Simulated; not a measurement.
ZnCu2GeS4:
```
ZnCu2GeS4
1.0
   -2.62760     2.62760     5.26417
    2.62760    -2.62760     5.26417
    2.62760     2.62760    -5.26417
Zn Cu Ge S
1 2 1 4
Cartesian
  0.00000   0.00000   0.00000
  2.62760   0.00000   2.63209
  0.00000   2.62760   2.63209
  0.00000   0.00000   5.26417
  1.28249   1.28249   6.62009
  1.28249  -1.28249   3.90826
  1.34511   1.34511   1.35591
 -1.28249   1.28249   3.90826
```

x, y and z are the axes in which the lattice vectors are written.

Question: Give the high-frequency dielectric tensor and the Born effective charge tensors of the independent atoms from DFPT, DFT-PBEsol with PAW potentials.

Answer: 
ε∞:
```
9.90  0.00  0.00
0.00  9.90  0.00
0.00  0.00  10.8
```
Z* of atom 1 (Zn), rows: field, columns: displacement, in e:
```
2.34  0.00  0.00
0.00  2.34  0.00
0.00  0.00  1.59
```
Z* of atom 2 (Cu), rows: field, columns: displacement, in e:
```
 0.73  -0.35   0.00
 0.35   0.73   0.00
 0.00   0.00   0.49
```
Z* of atom 4 (Ge), rows: field, columns: displacement, in e:
```
2.88  0.00  0.00
0.00  2.88  0.00
0.00  0.00  2.94
```
Z* of atom 5 (S), rows: field, columns: displacement, in e:
```
-1.67  -0.81   0.00
-0.81  -1.67   0.00
-0.24  -0.24  -1.38
```

Static charges for comparison (Bader): Zn1 +0.85, Cu2 +0.46, Ge4 +1.23, S5 -0.75 e. Born charges measure polarisation by displacement and can exceed these by far.

Space group I-42m. The workflow started from a Materials Project entry (that database holds measured and hypothetical structures alike); the Crystallography Open Database copy checked does not list it. Its standing as an ambient phase is unchecked. Symmetry was held in the PBEsol relaxation; its stability against distortions is not shown here. No spin polarisation was allowed. Scalar-relativistic: spin–orbit coupling is off unless named, which matters more the heavier the elements.

Potentials: the later of the program's two PAW sets.
